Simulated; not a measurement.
Input file for the program:

Input:
```yaml
crystal:
  lattice:
    - [0.0, 2.8722971251, 2.8722971251]
    - [2.8722971251, 0.0, 2.8722971251]
    - [2.8722971251, 2.8722971251, 0.0]
  atoms:
    - { symbol: Ga, position: [0.0, 0.0, 0.0] }
    - { symbol: As, position: [0.75, 0.75, 0.75] }
kpoints:
  mp_grid: { grid: [8, 8, 8] }
  band_path:
    path:
      - [[0.0, 0.0, 0.0], [0.5, 0.0, 0.5], [0.625, 0.25, 0.625]]  # Γ-X-U
      - [[0.375, 0.375, 0.75], [0.0, 0.0, 0.0], [0.5, 0.5, 0.5], [0.5, 0.25, 0.75], [0.5, 0.0, 0.5]]  # K-Γ-L-W-X
      - [VBM, CBM]
    npoints: 18
basis: { xc_grid: 2 }
hamiltonian:
  xc: pbe
  pseudopotentials: { kind: paw }
scf:
  n_extra_bands: 8
  convergence: { dr2_threshold: 0.0000000001 }
  occupations: { method: fixed }
checkpoint: { write: static.run }
output:
  forces: true
  stress: true
  eigenvalues: true
  cutoff_correction: 700 eV
  dos:
    e_range: [-15.0, 12.0]
    de: 0.05
    nscf_kmesh: { grid: [13, 13, 13] }
    projected: { site_lists: { cell: [As, Ga] } }
```

Output (shortened):

```
Pseudopotential: Ga, paw, valence charge 13
Pseudopotential: As, paw, valence charge 15
Functional definition: PBE
Crystal: 2 atoms, lattice volume = 47.393 Å³
Basis set: ecut = 420 eV, 941 PW (Γ), exchange–correlation on 60×60×60 points (8 copies of the dense FFT grid, shifted against one another)
Bands: 22, of which v1, the nominal top of the filled ones, is band 14 counted from 1 (13 counted from 0)
Symmetry: 24 space group operations
Space group: F-43m (ITA 216), of the structure as read, at distance tolerance 3.6e-5 Å
k-points: 29 of 512 (time reversal used)
SCF iter   1: F=—  HF=-8639.856626 eV  |F-HF|=—  |Δ(HF+E_count)|=         —  Δρ=1.81e-3  dr2=2.71e-3  ethr=1.77e-3  ⟨swp⟩=4.4  Hψ=2524  notcnv=0  defer=156
preconditioner: auto → none
SCF iter   2: F=—  HF=-8639.855667 eV  |F-HF|=—  |Δ(HF+E_count)|=   9.59e-4  Δρ=8.66e-4  dr2=3.67e-4  ethr=9.69e-6  ⟨swp⟩=2.0  Hψ=1195  notcnv=0  defer=168
SCF iter   3: F=—  HF=-8639.855580 eV  |F-HF|=—  |Δ(HF+E_count)|=   8.71e-5  Δρ=2.82e-4  dr2=4.86e-5  ethr=1.31e-6  ⟨swp⟩=2.0  Hψ=865  notcnv=0  defer=168
SCF iter   4: F=—  HF=-8639.855601 eV  |F-HF|=—  |Δ(HF+E_count)|=   2.05e-5  Δρ=1.43e-4  dr2=1.45e-5  ethr=1.74e-7  ⟨swp⟩=2.0  Hψ=759  notcnv=0  defer=100
SCF iter   5: F=—  HF=-8639.855605 eV  |F-HF|=—  |Δ(HF+E_count)|=   4.33e-6  Δρ=4.26e-5  dr2=9.52e-7  ethr=5.19e-8  ⟨swp⟩=2.0  Hψ=656  notcnv=0  defer=98
SCF iter   6: F=—  HF=-8639.855608 eV  |F-HF|=—  |Δ(HF+E_count)|=   2.95e-6  Δρ=5.75e-6  dr2=2.79e-8  ethr=3.40e-9  ⟨swp⟩=2.0  Hψ=801  notcnv=0  defer=98
SCF iter   7: F=—  HF=-8639.855608 eV  |F-HF|=—  |Δ(HF+E_count)|=   1.61e-8  Δρ=1.49e-6  dr2=8.10e-10  ethr=9.95e-11  ⟨swp⟩=2.0  Hψ=946  notcnv=0  defer=98
SCF iter   8: F=-8639.855608 eV  HF=-8639.855608 eV  |F-HF|=3.64e-11  |Δ(HF+E_count)|=   2.21e-9  Δρ=2.76e-7  dr2=1.82e-11  ethr=1.00e-12  ⟨swp⟩=9.8  Hψ=3510  notcnv=0
SCF 1 converged in 8 iterations: F = -8639.855608 eV  dr2 = 1.82e-11
NSCF: frozen V_eff on 16 k-points
NSCF: frozen V_eff on 16 k-points
NSCF: frozen V_eff on 16 k-points
NSCF: frozen V_eff on 1 k-points
NSCF: frozen V_eff on 3 k-points
NSCF: frozen V_eff on 2 k-points
NSCF: frozen V_eff on 2 k-points
NSCF: frozen V_eff on 2 k-points
NSCF: frozen V_eff on 2 k-points
NSCF: frozen V_eff on 2 k-points
NSCF: frozen V_eff on 2 k-points
NSCF: frozen V_eff on 129 k-points
NSCF: frozen V_eff on 84 k-points
SCF converged after 8 iterations
Free energy (F): -8639.855608 eV
Harris-Foulkes:  -8639.855608 eV  (|F-HF|=3.64e-11)
Internal energy: -8639.855608 eV  (E = F + TS)
E sigma→0 (E₀):  -8639.855608 eV
Estimated correction to a cutoff of 700 eV: -0.002432 eV
Fermi energy:    7.549367 eV
--- Per-component energies (eV) ---
  E_band       = -327.258564
  E_kinetic    = 218.204520
  E_local      = -3984.845618  (includes V_loc(G=0)·N_el)
  E_nonlocal   = -245.739264
  E_hartree    = 2000.843317
  E_xc         = -147.826083
  E_vxc        = -136.622828  (∫ρ·V_xc dr)
  E_paw        = -3824.465395  (= ΣΔE_a)
  E_vpaw       = -179.941779  (= ΣTr[D̂ρ^β])
  E_aug_tail   = -0.000109  (compensation charges beyond the density's cutoff)
  E_ewald      = -2656.026975
  E_smearing   =  0.000000  (= −TS)
  E_closure    = 0.000000  (closes the sum)
  Σ components = -8639.855608   (vs F -8639.855608, Δ=0.00e0)
  [band-id]    e_kinetic+e_local+e_nonlocal+2·e_hartree+e_vxc+e_vpaw+e_augmentation_tail = -327.258446   (vs E_band -327.258564, Δ=1.18e-4)
--- Forces (eV/Å), atoms counted from 1 ---
  atom   1  Ga     0.00000000     0.00000000     0.00000000
  atom   2  As     0.00000000     0.00000000     0.00000000
  max |Σ_I F_I| component: 2.22e-16 eV/Å
--- Stress (GPa, compression-positive) ---
       -0.003200       0.000000       0.000000
        0.000000      -0.003200       0.000000
        0.000000       0.000000      -0.003200
  P = ⅓ Tr σ = -0.0032 GPa (-0.032 kbar)
--- Band table (eV; the first three rows and the last of 29) ---
  k-point 0: bands = ["-27.5357", "-27.5357", "-27.5357", "-27.5276", "-27.5276", "-7.1573", "-7.1573", "-7.1573", "-7.0896", "-7.0896", "-4.8452", "7.5494", "7.5494", "7.5494", "7.7121", "11.2735", "11.2735", "11.2735", "14.9974", "17.5891", "17.5891", "18.9953"]
  k-point 1: bands = ["-27.5357", "-27.5356", "-27.5356", "-27.5276", "-27.5276", "-7.1682", "-7.1543", "-7.1543", "-7.0897", "-7.0897", "-4.6752", "5.5563", "7.3310", "7.3310", "8.9158", "11.6002", "11.6002", "11.6579", "15.9054", "16.7700", "16.7700", "18.3454"]
  k-point 2: bands = ["-27.5356", "-27.5354", "-27.5354", "-27.5275", "-27.5275", "-7.1925", "-7.1477", "-7.1477", "-7.0893", "-7.0893", "-4.2018", "3.5018", "6.9173", "6.9173", "8.8471", "12.1018", "12.1018", "13.2778", "16.4253", "16.5265", "16.5265", "19.2211"]
  k-point 28: bands = ["-27.5355", "-27.5352", "-27.5343", "-27.5277", "-27.5271", "-7.2411", "-7.1307", "-7.1194", "-7.0984", "-7.0862", "-2.5025", "1.1224", "4.2380", "4.4293", "11.9478", "12.2470", "12.8103", "13.5762", "18.2366", "19.4899", "20.5484", "20.9657"]
```

Cost: about 17 core-seconds (a rough figure) on shared cores.

The PBE relaxation kept the symmetry of its start. Scalar-relativistic: spin–orbit coupling is off unless named, which matters more the heavier the elements.

Potentials: the later of the program's two PAW sets.

The program is a plane-wave DFT code.
